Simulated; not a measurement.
AlPO4:
```xyz
12
Lattice="5.3173 0.0000 0.0000 -2.6587 4.6049 0.0000 0.0000 0.0000 8.6747" Properties=species:S:1:pos:R:3 pbc="T T T"
Al     0.0000     3.0700     0.5357
Al     2.6587     1.5350     4.8731
P      2.6587     1.5350     8.1282
P      0.0000     3.0700     3.7908
O     -1.2455     2.3508     4.2994
O      2.6587     0.0968     8.6367
O      1.2455     2.3508     4.2994
O      3.9042     2.2541     8.6367
O      0.0000     4.5082     4.2994
O      1.4131     2.2541     8.6367
O      0.0000     3.0700     2.2655
O      2.6587     1.5350     6.6028
```

Relaxed with PBEsol.

Problem. Give charges of the independent atoms from Bader basins, PBEsol (plane waves, PAW).

Solution. 

```tsv
atom	Bader charge (e)
Al1	+2.58
P3	+3.85
O5	-1.61
O11	-1.61
```

Space group P6_3mc. The first step of the workflow began from a Materials Project structure, measured or hypothetical; the Crystallography Open Database files this formula in space group No. 186, but the cells were not matched. Its standing as an ambient phase is unchecked. The cell was relaxed with PBEsol under the symmetry of its start; whether a distortion lowers the energy is not shown.

Potentials: the later of the program's two PAW sets.
